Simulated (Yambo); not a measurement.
**Excitons in SiBr3**

```xyz
8
Lattice="3.3240 -5.7257 -0.0006 3.3240 5.7257 -0.0006 -2.3220 0.0000 7.1351" Properties=species:S:1:pos:R:3 pbc="T T T"
Si     2.2239     0.0000     2.4001
Si     2.1020     0.0000     4.7338
Br     4.3602     0.0000     1.8107
Br    -0.0343     0.0000     5.3232
Br     1.2092    -1.8213     1.6464
Br     3.1167     1.8213     5.4875
Br     3.1167    -1.8213     5.4875
Br     1.2092     1.8213     1.6464
```

Cell and atoms were relaxed with PBE+D3(BJ) from Materials Project entry mp-1078181, within its symmetry.

BSE in Yambo on norm-conserving PBEsol (Quantum ESPRESSO, 46 Ry, without SOC) bands: 4×4×2 mesh, 17 valence and 16 conduction bands, static screening with 132 bands and a 3 Ry block, scissor 2.28 eV, Tamm-Dancoff; field along x.

```json
[
 {"state": "1", "energy (eV)": "4.95", "states within 2 meV": "1", "relative strength": "< 0.01", "class": "dark", "main transitions": "several band pairs"},
 {"state": "2", "energy (eV)": "4.96", "states within 2 meV": "1", "relative strength": "< 0.01", "class": "dark", "main transitions": "VB → CB (82 %)"},
 {"state": "3", "energy (eV)": "5.01", "states within 2 meV": "1", "relative strength": "< 0.01", "class": "dark", "main transitions": "several band pairs"},
 {"state": "4", "energy (eV)": "5.11", "states within 2 meV": "1", "relative strength": "< 0.01", "class": "dark", "main transitions": "several band pairs"},
 {"state": "5", "energy (eV)": "5.12", "states within 2 meV": "1", "relative strength": "0.06", "class": "weak", "main transitions": "several band pairs"},
 {"state": "6", "energy (eV)": "5.32", "states within 2 meV": "1", "relative strength": "< 0.01", "class": "dark", "main transitions": "several band pairs"}
]
```

These are vertical excitations (zero momentum). The direct quasiparticle gap on this mesh is 6.10 eV; counted from there, state 1 is bound by 1.16 eV. Convergence with the mesh was not shown.

Spin singlets only. Strengths are relative to the strongest of the lowest states of this run; strong means a line over 3 % of the spectrum's maximum, dark under 0.03 %. Absolute energies carry the error of the G0W0 scissor, whose convergence isn't established; the long-wavelength screening was taken along (1,1,1) although the crystal is anisotropic.

Spin-orbit splittings are left out.
